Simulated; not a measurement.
# Calculated electric field gradients for Sb2Se3

The cell is a COD entry, ions relaxed with PBE at fixed cell.

Space group Pnma (No. 62); a = 11.6800, b = 3.9800, c = 11.5800 Å.

```csv
site,Wyckoff,site symmetry,x,y,z
Sb1,4c,.m.,0.0241,0.2500,0.3281
Sb5,4c,.m.,0.3504,0.2500,0.5389
Se9,4c,.m.,0.2158,0.2500,0.1957
Se13,4c,.m.,0.8714,0.2500,0.5534
Se17,4c,.m.,0.0563,0.2500,0.8690
```

One atom of each set is listed.

Method: Kohn–Sham DFT, r2SCAN, plane waves and PAW, scalar-relativistic, 500 eV cutoff, Γ-centred 3×7×3 k-points, Fermi–Dirac smearing 0.02 eV.

Conventions: |V_zz| ≥ |V_yy| ≥ |V_xx|, η = (V_xx − V_yy)/V_zz, C_Q = eQV_zz/h.

¹²³Sb: I = 7/2, Q = -692.0 mb. Nuclear quadrupole moments: year-2017 set (Pyykkö).

(1) Give the quadrupolar parameters of the distinct sites.

## Answers

(1) 

| site | atoms | first shell | V_zz (10²¹ V/m²) | η | C_Q (MHz) |
| --- | --- | --- | --- | --- | --- |
| Sb1 | 4 | 3 Se at 2.71 Å; also 3 Se at 3.16–3.17 Å | -11.20 | 0.49 | 187 |
| Sb5 | 4 | 3 Se at 2.63–2.80 Å; also 4 Se at 3.00–3.44 Å | -15.31 | 0.02 | 256 |
| Se9 | 4 | 3 Sb at 2.71–2.80 Å; also 1 Sb at 3.61 Å | 7.41 | 0.75 | – |
| Se13 | 4 | 2 Sb at 2.71 Å, angle 95°; also 3 Sb at 3.16–3.44 Å | -27.4 | 0.16 | – |
| Se17 | 4 | 1 Sb at 2.63 Å; also 4 Sb at 3.00–3.17 Å | 16.29 | 0.85 | – |

At Sb1 V_zz stands upright on the plane through its three neighbours (within 10°). At Se13 V_zz stands upright on the plane of its two bonds (within 3°).

Se has no stable isotope with a ground-state quadrupole moment in the table, so no C_Q is given.

The largest force is 0.3 eV/Å, so the atoms aren't at the calculated equilibrium and relaxing them would move these values. Without spin–orbit coupling (the program notes it for Sb) the gradients can shift by some per cent, and by up to a factor of two, as the program warns. With these PAW files V_zz is typically within 2 to 3 % of all-electron values, but misses above 10 % occur on Sb.

The run took 4.5 min of wall time (8.6 min of CPU time) and 3.2 GiB at its peak, on 2 threads of Intel Xeon Processor @ 2.50GHz (Skylake/Cascade Lake) (x86_64; 62 cores open to the job, memory cap 5.0 GiB, no GPU), a shared host with a load of 0.9 a core.
